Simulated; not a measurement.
CuCl (zinc blende, F-43m) under volume change, plane-wave PAW PBE, scaled uniformly.

| V (Å³/atom) | E − E(relaxed) (meV/atom) | P (GPa) | gap on the k-mesh (eV) |
|---|---|---|---|
| 18.152 | 29.8 | 5.85 | 0.72 |
| 18.750 | ___ | ___ | ___ |
| 19.349 | 2.9 | 1.60 | 0.58 |
| 19.947 | 0.0 | 0.00 | 0.53 |
| 20.546 | 2.6 | -1.33 | 0.48 |
| 21.144 | 9.7 | -2.44 | 0.43 |
| 21.743 | ___ | ___ | ___ |

Q: Fill in the missing entries.

A: 
- 18.750, E − E(relaxed) (meV/atom): 12.4
- 18.750, P (GPa): 3.53
- 18.750, gap on the k-mesh (eV): 0.65
- 21.743, E − E(relaxed) (meV/atom): 20.6
- 21.743, P (GPa): -3.36
- 21.743, gap on the k-mesh (eV): 0.39

Q: What does a third-order Birch–Murnaghan fit give for V₀, B₀ and B′?

A: V₀ = 19.95 Å³/atom, B₀ = 48.7 GPa, B′ = 5.1.

Q: How does the gap respond to pressure near equilibrium?

A: dE_g/d ln V ≈ -1.8 eV, so dE_g/dP = −(dE_g/d ln V)/B₀ ≈ 37 meV/GPa (for the gap sampled on this mesh).

The PBE relaxation kept the symmetry of its start. The run is not spin-polarised.

Potentials: the later of the program's two PAW sets.
